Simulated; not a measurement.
## Property card for WS

WS:
```cif
data_SW
_chemical_formula_sum 'W1 S1'
_space_group_name_H-M_alt 'P 1'
_space_group_IT_number 1
_cell_length_a 3.11331
_cell_length_b 3.11331
_cell_length_c 3.46006
_cell_angle_alpha 90.000
_cell_angle_beta 90.000
_cell_angle_gamma 120.000
loop_
_space_group_symop_operation_xyz
  'x, y, z'
loop_
_atom_site_label
_atom_site_type_symbol
_atom_site_fract_x
_atom_site_fract_y
_atom_site_fract_z
_atom_site_occupancy
W1 W 0.00000 0.00000 0.00000 1
S1 S 0.33333 0.66667 0.50000 1
```

Space group P-6m2 (No. 187); conventional cell a = 3.1133 Å, b = 3.1133 Å, c = 3.4601 Å, α = 90.00°, β = 90.00°, γ = 120.00°.

Method: DFT-PBE with PAW potentials. Geometry: relaxed at this level of theory. Other levels are named where they apply.

Cell and energy:

* **Volume per atom**: 14.52 Å³
* **Density**: 12.34 g/cm³
* **Formation energy from the elements (no fitted shifts)**: 0.16 eV/atom

Electronic structure:

- Electronic character = metallic (no gap)
- Density of states at the Fermi level = 0.96 states/eV per atom (mean over ±0.08 eV)
- Gap with spin–orbit coupling = none (metallic)

Magnetism:

Magnetic order: non-magnetic (starting moments vanished)

Mechanics:

- Bulk modulus (Birch–Murnaghan fit) = 2160 kbar
- Pressure derivative B′ = 4.8

The start of the workflow was typed in or built on a structure type; neither database checked (COD, Materials Project) lists it. Its standing as an ambient phase is unchecked. The cell was relaxed with PBE under the symmetry of its start; its stability against distortions is not shown here. The workflow began spin-polarised and lost its moments. Its formation energy is positive at this level, so the cell may be metastable or incomplete. The references are the lowest solids computed at this level, not always the standard phases. Scalar-relativistic: spin–orbit coupling is off unless named, which matters more the heavier the elements.

Potentials: the earlier of the program's two PAW sets.
